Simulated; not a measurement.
Si2Ru: what symmetry allows forces and stress to be

```
CELL_PARAMETERS angstrom
2.86006 0.00000 0.00000
0.00000 2.86006 0.00000
0.00000 0.00000 5.08450
ATOMIC_POSITIONS crystal
Si 0.50000 0.50000 0.75531
Si 0.50000 0.50000 0.24469
Ru 0.00000 0.00000 0.00000
```

All numbers below come from DFT PBE, scalar-relativistic, plane waves, PAW.

Plane waves to 420 eV, a k mesh through Γ of 14×14×8 on the computed 3-atom cell and Gaussian smearing (0.10 eV); no spin polarisation.

This distorted cell has space group P4/mmm, with 16 operations.

Problem. Without a calculation: in which directions can each atom feel a force?

Solution. A force must be left unchanged by every operation that keeps its atom in place, so it lies in the space that those operations leave fixed. Atoms that the group maps onto each other feel forces of one size.
```tsv
atom	site symmetry	operations at the site	equivalent to atom	allowed force (Cartesian)
Si1	4mm	8	1	along (0.00, 0.00, 1.00)
Si2	4mm	8	1	along (0.00, 0.00, 1.00)
Ru3	4/mmm	16	3	none
```

That leaves 1 independent force component of 9. A relaxation in this cell that keeps the symmetry moves the atoms in these directions alone.

Problem. And the stress tensor?

Solution. It must be invariant under the point group, which leaves 2 independent components: yz, xz, xy vanish; xx = yy.

Problem. Do the computed values obey this?

Solution. Yes. Forces (eV/Å):
```
Si1  0.000  0.000 -5.685
Si2  0.000  0.000  5.685
Ru3  0.000  0.000  0.000
```

Stress (GPa, compression positive, xx yy zz yz xz xy): 26.81 26.81 26.78 0.00 0.00 0.00. The program imposes the same operations on density, forces and stress, so this confirms the analysis and is no independent test of the calculation.

Cost: the PBE single point behind this (3 atoms in its input) took 4.2 s of wall time on one thread (processor not recorded). The program was a development build.
